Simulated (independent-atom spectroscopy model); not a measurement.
**X-ray reflectivity of CdTe / MgO**

Simulated: specular X-ray reflectivity by Parratt recursion with Névot-Croce roughness and Henke factors; no beam divergence or background; θ is the grazing angle of incidence, not 2θ. Photon energy 17479.3 eV; layers from the top.

```
layer  density (g/cm³)  thickness (nm)  roughness of its top (nm)
 CdTe             5.84            10.2                        0.3
  MgO             3.58       substrate                       0.47
```

```tsv
θ (°)	log₁₀ R
0.09	-0.02
0.13	-0.17
0.17	-0.75
0.21	-1.53
0.25	-2.26
0.29	-2.27
0.33	-2.36
0.37	-2.70
0.41	-3.18
0.45	-3.32
0.49	-3.24
0.53	-3.33
0.57	-3.64
0.61	-3.99
0.65	-4.00
0.69	-3.93
0.73	-4.03
0.77	-4.31
0.81	-4.57
0.85	-4.56
0.89	-4.51
0.93	-4.62
0.97	-4.86
1.01	-5.06
1.05	-5.05
1.09	-5.03
1.13	-5.14
1.17	-5.35
1.21	-5.50
1.25	-5.52
1.29	-5.53
1.33	-5.63
1.37	-5.81
1.41	-5.94
1.45	-5.97
1.49	-6.00
1.53	-6.11
1.57	-6.26
1.61	-6.37
1.65	-6.42
```

The reflectivity stays below one half from 0.17° on. Away from its ends the grid shows 4 minima deeper than 0.02 in log₁₀ R, and log₁₀ R is -6.4 at 1.65°.
